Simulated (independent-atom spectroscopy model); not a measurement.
# X-ray reflectivity of MgF₂ / Sn / GaAs

Simulated: specular X-ray reflectivity by Parratt recursion with Névot-Croce roughness and Henke factors; no beam divergence or background; θ is the grazing angle of incidence, not 2θ. Photon energy 8047.8 eV; layers from the top.

```
layer  density (g/cm³)  thickness (nm)  roughness of its top (nm)
 MgF₂             3.03            3.63                       0.26
   Sn             7.03              55                       0.32
 GaAs             5.32       substrate                       0.47
```

| θ (°) | log₁₀ R |
| --- | --- |
| 0.07 | -0.01 |
| 0.09 | -0.01 |
| 0.11 | -0.01 |
| 0.13 | -0.02 |
| 0.15 | -0.02 |
| 0.17 | -0.03 |
| 0.19 | -0.03 |
| 0.21 | -0.04 |
| 0.23 | -0.05 |
| 0.25 | -0.06 |
| 0.27 | -0.07 |
| 0.29 | -0.09 |
| 0.31 | -0.13 |
| 0.33 | -0.20 |
| 0.35 | -0.35 |
| 0.37 | -0.63 |
| 0.39 | -0.92 |
| 0.41 | -1.13 |
| 0.43 | -1.40 |
| 0.45 | -1.50 |
| 0.47 | -1.83 |
| 0.49 | -1.89 |
| 0.51 | -2.07 |
| 0.53 | -2.45 |
| 0.55 | -2.39 |
| 0.57 | -2.61 |
| 0.59 | -3.20 |
| 0.61 | -2.99 |
| 0.63 | -3.13 |
| 0.65 | -4.14 |
| 0.67 | -4.11 |
| 0.69 | -3.73 |
| 0.71 | -3.75 |
| 0.73 | -4.14 |
| 0.75 | -4.67 |
| 0.77 | -3.56 |
| 0.79 | -3.42 |
| 0.81 | -3.84 |
| 0.83 | -3.62 |
| 0.85 | -3.24 |
| 0.87 | -3.34 |
| 0.89 | -3.61 |
| 0.91 | -3.28 |
| 0.93 | -3.16 |
| 0.95 | -3.37 |
| 0.97 | -3.42 |
| 0.99 | -3.17 |
| 1.01 | -3.19 |
| 1.03 | -3.42 |
| 1.05 | -3.31 |

The reflectivity stays below one half from 0.35° on. Away from its ends the grid shows 8 minima deeper than 0.02 in log₁₀ R, and log₁₀ R is -3.3 at 1.05°. Above the critical angle this step would barely resolve the fastest fringes.
